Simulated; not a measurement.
GaPt:
```
CELL_PARAMETERS angstrom
      4.90249     0.00000     0.00000
      0.00000     4.90249     0.00000
      0.00000     0.00000     4.90249
ATOMIC_POSITIONS crystal
  Ga 0.09320 0.09320 0.09320
  Ga 0.40680 0.90680 0.59320
  Ga 0.59320 0.40680 0.90680
  Ga 0.90680 0.59320 0.40680
  Pt 0.39805 0.39805 0.39805
  Pt 0.10195 0.60195 0.89805
  Pt 0.89805 0.10195 0.60195
  Pt 0.60195 0.89805 0.10195
```

Relaxed with PBEsol. Special points in fractions of this cell's reciprocal vectors: Γ (0.000, 0.000, 0.000); X (0.000, 0.500, 0.000); M (0.500, 0.500, 0.000); R (0.500, 0.500, 0.500); X1 (0.500, 0.000, 0.000).

Q: List the band energies nearest the Fermi level at these points for PBEsol with spin–orbit coupling in a plane-wave PAW code.

A: In eV from the Fermi level; about four levels below and three above (degenerate sets whole), none deeper than 8.9 eV; points with the same levels are listed once.

| k | below | above |
|---|---|---|
| Γ | -0.17 -0.17 -0.17 -0.17 | 3.03 3.03 3.03 3.03 |
| X | -0.96 -0.96 -0.59 -0.59 | 1.14 1.14 1.28 1.28 |
| M | -2.00 -2.00 -2.00 -2.00 | 0.16 0.16 0.16 0.16 |
| R | -0.78 -0.78 -0.78 -0.78 -0.78 -0.78 | 5.19 5.19 5.52 5.52 5.52 5.52 5.52 5.52 |

Space group P2_13. The first step of the workflow began from a Materials Project structure, measured or hypothetical; the Crystallography Open Database copy checked does not list it. This is the chiral FeSi (B20) structure type, with Ga and Pt ordered on separate sites. Symmetry was held in the PBEsol relaxation; whether a distortion lowers the energy is not shown. No spin polarisation was allowed.

Potentials: the earlier of the program's two PAW sets. The files were generated under PBE; for other functionals the program regenerates the frozen cores, and for LDA and PBEsol the local potential too.
